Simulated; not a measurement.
Input file for the program:

Input:
```yaml
crystal:
  lattice:
    - [0.0, 2.5032394643, 2.5032394643]
    - [2.5032394643, 0.0, 2.5032394643]
    - [2.5032394643, 2.5032394643, 0.0]
  atoms:
    - { symbol: Ni, position: [0.0, 0.0, 0.0], spin: 0.83 }
    - { symbol: Ni, position: [0.25, 0.25, 0.25], spin: 0.83 }
kpoints:
  mp_grid: { grid: [14, 14, 14] }
  band_path:
    path:
      - [[0.0, 0.0, 0.0], [0.5, 0.0, 0.5], [0.625, 0.25, 0.625]]  # Γ-X-U
      - [[0.375, 0.375, 0.75], [0.0, 0.0, 0.0], [0.5, 0.5, 0.5], [0.5, 0.25, 0.75], [0.5, 0.0, 0.5]]  # K-Γ-L-W-X
    npoints: 18
basis: { xc_grid: 2 }
hamiltonian:
  xc: pbesol
  pseudopotentials: { kind: paw }
magnetization: { spin_polarized: true }
scf:
  n_extra_bands: 9
  convergence: { dr2_threshold: 0.0000000001 }
  occupations: { method: gaussian, width: 0.1 }
checkpoint: { write: metal.run }
output:
  forces: true
  stress: true
  eigenvalues: true
  cutoff_correction: 700 eV
  dos:
    e_range: [-15.0, 12.0]
    de: 0.05
    nscf_kmesh: { grid: [21, 21, 21] }
    projected: { site_lists: { cell: [Ni] } }
```

Output (shortened):

```
Pseudopotential: Ni, paw, valence charge 18
Functional definition: PBEsol
Crystal: 2 atoms, lattice volume = 31.372 Å³
Basis set: ecut = 420 eV, 609 PW (Γ), exchange–correlation on 48×48×48 points (8 copies of the dense FFT grid, shifted against one another)
Bands: 27, of which v1, the nominal top of the filled ones, is band 18 counted from 1 (17 counted from 0)
Symmetry: 48 space group operations
Space group: Fd-3m (ITA 227), of the structure as read, at distance tolerance 3.2e-5 Å
k-points: 104 of 2744
Starting moments: Σ|m| = 1.66 μB on 2 of 2 sites
iter 1 solved again at ethr=1.20e-3 eV; its pass at ethr=3.10e-3 eV (dr2=4.31e-1 eV) is discarded
SCF iter   1: F=—  HF=-11605.190979 eV  |F-HF|=—  |Δ(HF+E_count)|=         —  Δρ=6.13e-2 (↑1.98e-2 ↓6.13e-2)  dr2=4.35e-1  dr2_m=3.91e-1  M=1.908 μB ∫|m|=2.030 μB  β_m=0.30  ethr=1.20e-3  ⟨swp⟩=1.2  Hψ=30590  notcnv=0
Mixer restart at iter 1: flushing history
preconditioner: auto → Kerker (q_TF=auto, 2.792 Å⁻¹)
spin=Collinear: Kerker preconditioning applied to the charge; magnetization (m = ρ↑ − ρ↓) channel mixes plain (no charge-response kernel on spin).
SCF iter   2: F=—  HF=-11605.447976 eV  |F-HF|=—  |Δ(HF+E_count)|=   2.57e-1  Δρ=3.22e-2 (↑3.22e-2 ↓1.33e-2)  dr2=3.01e-1  dr2_m=8.58e-2  M=1.752 μB ∫|m|=1.890 μB  β_m=0.34  ethr=1.20e-3  ⟨swp⟩=2.5  Hψ=9348  notcnv=0
SCF iter   3: F=—  HF=-11606.246116 eV  |F-HF|=—  |Δ(HF+E_count)|=   7.98e-1  Δρ=2.25e-2 (↑2.25e-2 ↓1.08e-2)  dr2=2.74e-1  dr2_m=2.39e-2  M=1.704 μB ∫|m|=1.851 μB  β_m=0.59  ethr=8.36e-4  ⟨swp⟩=2.5  Hψ=9071  notcnv=0  defer=359
SCF iter   4: F=—  HF=-11607.199573 eV  |F-HF|=—  |Δ(HF+E_count)|=   9.53e-1  Δρ=2.25e-2 (↑1.50e-2 ↓2.25e-2)  dr2=3.84e-1  dr2_m=4.82e-3  M=1.592 μB ∫|m|=1.745 μB  β_m=0.77  ethr=7.62e-4  ⟨swp⟩=2.6  Hψ=8223  notcnv=0  defer=431
SCF iter   5: F=—  HF=-11607.244626 eV  |F-HF|=—  |Δ(HF+E_count)|=   4.51e-2  Δρ=6.21e-3 (↑5.22e-3 ↓6.21e-3)  dr2=1.76e-2  dr2_m=1.30e-4  M=1.590 μB ∫|m|=1.750 μB  β_m=0.88  ethr=7.62e-4  ⟨swp⟩=3.0  Hψ=10322  notcnv=0  defer=538
SCF iter   6: F=—  HF=-11607.250943 eV  |F-HF|=—  |Δ(HF+E_count)|=   6.32e-3  Δρ=1.86e-3 (↑1.86e-3 ↓7.89e-4)  dr2=1.89e-3  dr2_m=3.01e-4  M=1.598 μB ∫|m|=1.765 μB  β_m=0.86  ethr=4.90e-5  ⟨swp⟩=2.0  Hψ=9736  notcnv=0  defer=625
SCF iter   7: F=—  HF=-11607.250428 eV  |F-HF|=—  |Δ(HF+E_count)|=   5.15e-4  Δρ=2.15e-3 (↑6.29e-4 ↓2.15e-3)  dr2=1.28e-3  dr2_m=2.24e-4  M=1.603 μB ∫|m|=1.770 μB  β_m=0.93  ethr=5.25e-6  ⟨swp⟩=2.0  Hψ=7662  notcnv=0  defer=542
SCF iter   8: F=—  HF=-11607.250629 eV  |F-HF|=—  |Δ(HF+E_count)|=   2.01e-4  Δρ=7.58e-4 (↑2.24e-4 ↓7.58e-4)  dr2=1.58e-4  dr2_m=2.74e-5  M=1.604 μB ∫|m|=1.770 μB  β_m=0.96  ethr=3.55e-6  ⟨swp⟩=2.2  Hψ=7452  notcnv=0  defer=586
SCF iter  15: F=-11607.250645 eV  HF=-11607.250645 eV  |F-HF|=1.82e-12  |Δ(HF+E_count)|=  1.82e-12  Δρ=2.21e-8 (↑7.19e-9 ↓2.21e-8)  dr2=1.50e-13  dr2_m=1.77e-14  M=1.604 μB ∫|m|=1.770 μB  ethr=1.00e-12  ⟨swp⟩=7.0  Hψ=24418  notcnv=0
SCF 1 converged in 15 iterations: F = -11607.250645 eV  dr2 = 1.50e-13
NSCF: frozen V_eff on 110 k-points
NSCF: frozen V_eff on 286 k-points
SCF converged after 15 iterations
Magnetization: 1.6039 μB (18.8020 up, 17.1980 down)
Absolute magnetization: 1.7715 μB (∫|ρ↑−ρ↓|, with the PAW one-centre terms)
Spin contamination: 0.0184 ħ² per cell (⟨S²⟩ above its minimum at these occupations)
Per-site moments (μB) at R_I (Å): [(0.8331292465049086, 0.8942459492338142), (0.8331292465049088, 0.8942459492338142)]
Free energy (F): -11607.250645 eV
Harris-Foulkes:  -11607.250645 eV  (|F-HF|=1.82e-12)
Internal energy: -11607.234019 eV  (E = F + TS)
E sigma→0 (E₀):  -11607.242332 eV
Entropy (-TS):   -0.016626 eV (-8.313 meV/atom)
Estimated correction to a cutoff of 700 eV: -0.004694 eV
Fermi energy:    11.137709 eV
--- Per-component energies (eV) ---
  E_band       = -821.123868
  E_kinetic    = 564.218198
  E_local      = -8746.818579  (includes V_loc(G=0)·N_el)
  E_nonlocal   = 1278.970768
  E_hartree    = 3675.732269
  E_xc         = -165.603456
  E_vxc        = -214.204709  (∫ρ·V_xc dr)
  E_paw        = -3194.228375  (= ΣΔE_a)
  E_vpaw       = -1054.755234  (= ΣTr[D̂ρ^β])
  E_aug_tail   = 0.001103  (compensation charges beyond the density's cutoff)
  E_ewald      = -5019.900525
  E_core_change = 0.394578  (= ΣΔE_core)
  E_smearing   = -0.016626  (= −TS)
  E_closure    =  0.000000  (closes the sum)
  Σ components = -11607.250645   (vs F -11607.250645, Δ=0.00e0)
  [band-id]    e_kinetic+e_local+e_nonlocal+2·e_hartree+e_vxc+e_vpaw+e_augmentation_tail = -821.123915   (vs E_band -821.123868, Δ=-4.62e-5)
--- Forces (eV/Å), atoms counted from 1 ---
  atom   1  Ni     0.00000000     0.00000000     0.00000000
  atom   2  Ni     0.00000000     0.00000000     0.00000000
  max |Σ_I F_I| component: 2.31e-17 eV/Å
--- Stress (GPa, compression-positive) ---
        0.005798       0.000000       0.000000
        0.000000       0.005798       0.000000
        0.000000       0.000000       0.005798
  P = ⅓ Tr σ = 0.0058 GPa (0.058 kbar)
--- Band table (eV; the first three rows and the last of 208) ---
  k-point 0 ↑: bands = ["-92.4941", "-92.3724", "-53.0953", "-53.0953", "-53.0953", "-52.8493", "-52.8493", "-52.8493", "4.1904", "7.7452", "7.7452", "7.7903", "7.7903", "7.7903", "9.3244", "9.3244", "9.3244", "10.3615", "10.3615", "23.1656", "23.1656", …
  k-point 1 ↑: bands = ["-92.4930", "-92.3735", "-53.0966", "-53.0966", "-53.0947", "-52.8501", "-52.8481", "-52.8481", "4.2854", "7.6643", "7.6643", "7.7941", "7.8904", "7.8904", "9.2942", "9.3202", "9.3202", "10.3612", "10.3612", "21.3295", "22.5057", …
  k-point 2 ↑: bands = ["-92.4897", "-92.3768", "-53.1001", "-53.1001", "-53.0931", "-52.8522", "-52.8445", "-52.8445", "4.5663", "7.5972", "7.5972", "7.8083", "8.0058", "8.0058", "9.2090", "9.3173", "9.3173", "10.3579", "10.3579", "19.1729", "21.7510", …
  k-point 103 ↓: bands = ["-91.4000", "-91.4000", "-52.1451", "-52.1451", "-51.9687", "-51.9687", "-51.7911", "-51.7911", "7.9239", "7.9239", "8.6941", "8.6941", "9.2761", "9.2761", "9.6751", "9.6751", "11.4472", "11.4472", "12.9454", "12.9454", "14.0092", …
```

Cost: very roughly 60 core-seconds on shared cores.

The start of the workflow was typed in or built on a structure type; neither database checked (COD, Materials Project) lists it. It is not the phase usual at ambient conditions (space group No. 225). The cell was relaxed with PBEsol under the symmetry of its start. At this level the phase is mechanically unstable. The final state is ferromagnetic, chosen from 4 collinear starts compared on coarse meshes (ties went to the first, and starts can fall back to one state), not a proven ground state.

Potentials: the later of the program's two PAW sets.

The program is a plane-wave DFT code.
